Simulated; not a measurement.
AlCuGeSe₄:
```cif
data_Al2Cu2Ge2Se8
_chemical_formula_sum 'Al2 Cu2 Ge2 Se8'
_space_group_name_H-M_alt 'I-4'
_space_group_IT_number 82
_space_group_name_Hall 'I -4'
_cell_length_a 5.45703
_cell_length_b 5.45703
_cell_length_c 10.64429
_cell_angle_alpha 90.000
_cell_angle_beta 90.000
_cell_angle_gamma 90.000
loop_
_atom_site_label
_atom_site_type_symbol
_atom_site_symmetry_multiplicity
_atom_site_Wyckoff_symbol
_atom_site_fract_x
_atom_site_fract_y
_atom_site_fract_z
_atom_site_occupancy
Al1 Al 2 c 0.00000 0.50000 0.25000 1
Cu1 Cu 2 a 0.00000 0.00000 0.00000 1
Ge1 Ge 2 b 0.00000 0.00000 0.50000 1
Se1 Se 8 g 0.26785 0.23170 0.36667 1
```
(The calculation used a cell of 7 atoms; values per cell refer to that cell.)

This is the PBEsol-relaxed structure.

### Question
All from the unnamed program at the PBEsol level (PAW), unless another level is named. Predict the electronic dielectric constant ε∞ (DFPT)?

### Answer
10.6 (xx = yy), 10.0 (zz).

### Question
What about the Born charges (a third of the trace)?

### Answer
Al +2.56, Cu +0.62, Ge +2.75, Se -1.48 e.

The workflow started from a Materials Project entry (that database holds measured and hypothetical structures alike); the Crystallography Open Database copy checked does not list it. Whether it is the stable phase at ambient conditions was not checked. The cell was relaxed with PBEsol under the symmetry of its start; its stability against distortions is not shown here. The run is not spin-polarised. Spin–orbit coupling is left out wherever it is not named.

Potentials: the later of the program's two PAW sets.
